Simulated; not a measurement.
A run. Input:

Input:
```yaml
crystal:
  lattice:
    - [-2.2215833872, 2.2215833872, 2.2215833872]
    - [2.2215833872, -2.2215833872, 2.2215833872]
    - [2.2215833872, 2.2215833872, -2.2215833872]
  atoms:
    - { symbol: Eu, position: [0.0, 0.0, 0.0], spin: 7.67 }
kpoints:
  mp_grid: { grid: [13, 13, 13] }
hamiltonian:
  xc: r2scan
  dispersion: d4
  pseudopotentials: { paw: { folder: ./paw }, kind: paw }
magnetization: { spin_polarized: true }
scf:
  occupations: { method: gaussian, width: 0.1 }
relax:
  f_tol: 0.002
  max_steps: 60
  cell: { stress_tol: 0.004 }
output: { eigenvalues: true, populations: true }
```

Output (shortened):

```
WARN where an SCF of this run starts from atoms to list the orders of its open shells, Eu (site 0, from 0) starts with 6.35 μB on its 4f shell and 0.65 μB on …
Eu: projections on atomic orbitals take those of the free atom [Kr 4d10] 4f7 5s2 5p6 5d0 6s2, of charge +0.00 (hamiltonian.pseudopotentials.projection_atoms) …
Pseudopotential: Eu, paw, valence charge 17
Functional definition: r2SCAN
Crystal: 1 atoms, lattice volume = 43.858 Å³
Basis set: ecut = 500 eV, 1061 PW (Γ), exchange–correlation on 120×120×120 points (64 copies of the dense FFT grid, shifted against one another)
Bands: 17, of which v1, the nominal top of the filled ones, is band 9 counted from 1 (8 counted from 0)
Symmetry: 48 space group operations
Space group: Im-3m (ITA 229), of the structure as read, at distance tolerance 3.5e-5 Å
k-points: 84 of 2197
Starting moments: Σ|m| = 7.67 μB on 1 of 1 site
Mixer restart at iter 1: flushing history
spin=Collinear: Kerker preconditioning applied to the charge; magnetization (m = ρ↑ − ρ↓) channel mixes plain (no charge-response kernel on spin).
SCF 1 converged in 21 iterations: F = -8780.663424 eV  dr2 = 3.07e-9
relax step   1: F+E_penalty+E_count = -8780.66342432 eV  Δ(F+E_penalty+E_count) = +0.000e0 eV  max|allowed force component| = 0.000e0 eV/Å  Δτ_max = 0.0000 Å  P = -0.145 GPa  Ω = 43.858 Å³  (21 SCF iters, dr2 threshold 1.00e-7 eV, accepted)
Crystal: 1 atoms, lattice volume = 43.697 Å³
Starting moments: Σ|m| = 7.67 μB on 1 of 1 site; this step starts from the density that it was given
spin=Collinear: Kerker preconditioning applied to the charge; magnetization (m = ρ↑ − ρ↓) channel mixes plain (no charge-response kernel on spin).
SCF 2 converged in 11 iterations: F = -8780.663568 eV  dr2 = 1.54e-8
relax step   2: F+E_penalty+E_count = -8780.66356849 eV  Δ(F+E_penalty+E_count) = -1.442e-4 eV  max|allowed force component| = 0.000e0 eV/Å  Δτ_max = 0.0000 Å  P = -0.093 GPa  Ω = 43.697 Å³  energy of the carried Pulay correction = +2.515e-5 eV  (11 SCF …
Crystal: 1 atoms, lattice volume = 43.416 Å³
spin=Collinear: Kerker preconditioning applied to the charge; magnetization (m = ρ↑ − ρ↓) channel mixes plain (no charge-response kernel on spin).
SCF 3 converged in 12 iterations: F = -8780.663691 eV  dr2 = 4.62e-9
relax step   3: F+E_penalty+E_count = -8780.66369133 eV  Δ(F+E_penalty+E_count) = -1.228e-4 eV  max|allowed force component| = 0.000e0 eV/Å  Δτ_max = 0.0000 Å  P = +0.003 GPa  Ω = 43.416 Å³  energy of the carried Pulay correction = +6.932e-5 eV  (12 SCF …
Crystal: 1 atoms, lattice volume = 43.416 Å³
spin=Collinear: Kerker preconditioning applied to the charge; magnetization (m = ρ↑ − ρ↓) channel mixes plain (no charge-response kernel on spin).
SCF 4 converged in 18 iterations: F = -8780.663624 eV  dr2 = 6.51e-15
relax step   4: F+E_penalty+E_count = -8780.66362363 eV  Δ(F+E_penalty+E_count) = +6.770e-5 eV  max|allowed force component| = 0.000e0 eV/Å  Δτ_max = 0.0000 Å  P = +0.001 GPa  Ω = 43.416 Å³  stress off target by 8.14e-4 GPa  SCF on the basis re-selected at …
the relaxation's final electronic state is not compared with the one that a single-point calculation of its input finds at the relaxed geometry …
SCF converged after 18 iterations
Stability not checked (another_mixer)
Magnetization: 7.8552 μB (12.4276 up, 4.5724 down)
Absolute magnetization: 7.8552 μB (∫|ρ↑−ρ↓|, with the PAW one-centre terms)
Spin contamination: 0.0088 ħ² per cell (⟨S²⟩ above its minimum at these occupations)
Per-site moments (μB) at R_I (Å): [(7.305626328864749, 1.581913569413037)]
Free energy (F): -8780.663624 eV
Harris-Foulkes:  -8780.663624 eV  (|F-HF|=1.82e-12)
Internal energy: -8780.655325 eV  (E = F + TS)
E sigma→0 (E₀):  -8780.659474 eV
Entropy (-TS):   -0.008298 eV (-8.298 meV/atom)
Fermi energy:    8.709187 eV
--- Per-component energies (eV) ---
  E_band       = -60.998710
  E_kinetic    = 290.843523
  E_local      = -2324.508385  (includes V_loc(G=0)·N_el)
  E_nonlocal   = 676.186432
  E_hartree    = 911.839051
  E_xc         = -139.075744
  E_vxc        = -186.965376  (∫ρ·V_xc dr)
  E_paw        = -6486.151377  (= ΣΔE_a)
  E_vpaw       = -351.467068  (= ΣTr[D̂ρ^β])
  E_aug_tail   =  0.000000  (compensation charges beyond the density's cutoff)
  E_vtau       = 11.234067  (kinetic-family band-sum trace: ∫τ·v_τ [+ j·A + Jᵃ·Aᵃ] dr)
  E_ewald      = -1710.020811
  E_disp       = -0.054527  (pairwise vdW)
  E_core_change = 0.286513  (= ΣΔE_core)
  E_smearing   = -0.008298  (= −TS)
  E_closure    = 0.000000  (closes the sum)
  Σ components = -8780.663624   (vs F -8780.663624, Δ=0.00e0)
--- Forces (eV/Å), atoms counted from 1 ---
  atom   1  Eu     0.00000000     0.00000000     0.00000000
  max |Σ_I F_I| component: 0.0 eV/Å
--- Stress (GPa, compression-positive) ---
        0.000814       0.000000       0.000000
        0.000000       0.000814       0.000000
        0.000000       0.000000       0.000814
  P = ⅓ Tr σ = 0.0008 GPa (0.008 kbar)
--- Band table (eV; the first three rows and the last of 168) ---
  k-point 0 ↑: bands = ["-34.4527", "-12.3877", "-12.3877", "-12.3877", "3.7779", "8.0057", "8.0057", "8.0057", "8.1199", "8.1199", "8.1199", "8.1527", "10.7068", "10.7068", "10.7068", "12.2505", "12.2505"]
  k-point 1 ↑: bands = ["-34.4509", "-12.4130", "-12.3954", "-12.3879", "3.9174", "8.0042", "8.0077", "8.0104", "8.1131", "8.1164", "8.1165", "8.1429", "10.5953", "10.6460", "10.8535", "12.0901", "12.2554"]
  k-point 2 ↑: bands = ["-34.4457", "-12.4821", "-12.4165", "-12.3885", "4.3189", "7.9999", "8.0107", "8.0248", "8.0953", "8.0957", "8.1098", "8.1327", "10.3109", "10.3564", "11.2786", "11.9156", "12.2850"]
  k-point 83 ↓: bands = ["-30.4980", "-9.9629", "-9.9573", "-9.9573", "8.9081", "8.9084", "13.6400", "13.6400", "13.6854", "14.2118", "14.6775", "14.6775", "14.6833", "15.3145", "15.3145", "15.6546", "15.7980"]
--- Relaxed structure (3 steps of the walk, 3 accepted, 1 SCFs on fresh bases) ---
  F+E_penalty+E_count = -8780.66362363 eV   max|allowed force component| = 0.000e0 eV/Å   (the final SCF, on the basis selected at the relaxed cell)
  cell:  # Å, volume = 43.4165 Å³
    - [-2.214104788206882, 2.214104788206882, 2.214104788206882]
    - [2.214104788206882, -2.214104788206882, 2.214104788206882]
    - [2.214104788206882, 2.214104788206882, -2.214104788206882]
  atoms:
    - { symbol: Eu, position: [0.0, 0.0, 0.0] }
--- Löwdin populations: 1 site ---
  site symbol       q [e]    m [muB]
     0     Eu     16.9444     7.8146
  spilling = 0.003272 (of n_electrons = 17.000000)
```

Cost: roughly 90 core-seconds on shared cores.

Symmetry was held in the r²SCAN+D4 relaxation. The runs shown start from the moments given; the last run of the workflow is ferromagnetic, chosen from 3 collinear starts compared on coarse meshes (ties went to the first, and starts can fall back to one state), not a proven ground state. Textbook magnetic order: helical. Caveat: open 4f shells can settle in a state that is not the lowest. No Hubbard U is applied. The pairwise dispersion correction was not fitted to metals. Scalar-relativistic: spin–orbit coupling is off unless named, which matters more the heavier the elements.

Potentials: the earlier of the program's two PAW sets. The files were generated under PBE; for other functionals the program regenerates the frozen cores, and for LDA and PBEsol the local potential too.

The program is a plane-wave DFT code.
